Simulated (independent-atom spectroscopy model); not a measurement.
## X-ray reflectivity of WSe₂ / GaAs

Simulated: specular X-ray reflectivity by Parratt recursion with Névot-Croce roughness and Henke factors; no beam divergence or background; θ is the grazing angle of incidence, not 2θ. Photon energy 6930.3 eV; layers from the top.

```
layer  density (g/cm³)  thickness (nm)  roughness of its top (nm)
 WSe₂             9.12            44.1                       0.89
 GaAs             5.32       substrate                       0.82
```

(θ (°), log₁₀ R): (0.080, -0.01), (0.110, -0.02), (0.140, -0.02), (0.170, -0.03), (0.200, -0.03), (0.230, -0.04), (0.260, -0.05), (0.290, -0.06), (0.320, -0.07), (0.350, -0.08), (0.380, -0.10), (0.410, -0.14), (0.440, -0.23), (0.470, -0.53), (0.500, -0.84), (0.530, -1.01), (0.560, -1.28), (0.590, -1.43), (0.620, -1.46), (0.650, -1.89), (0.680, -1.74), (0.710, -1.87), (0.740, -2.29), (0.770, -2.08), (0.800, -2.17), (0.830, -2.63), (0.860, -2.44), (0.890, -2.41), (0.920, -2.83), (0.950, -2.88), (0.980, -2.67), (1.010, -2.92), (1.040, -3.33), (1.070, -3.01), (1.100, -3.03), (1.130, -3.51), (1.160, -3.49), (1.190, -3.25), (1.220, -3.49), (1.250, -3.98)

The reflectivity stays below one half from 0.47° on. Away from its ends the grid shows 6 minima deeper than 0.02 in log₁₀ R, and log₁₀ R is -4.0 at 1.25°. Above the critical angle this step would barely resolve the fastest fringes.
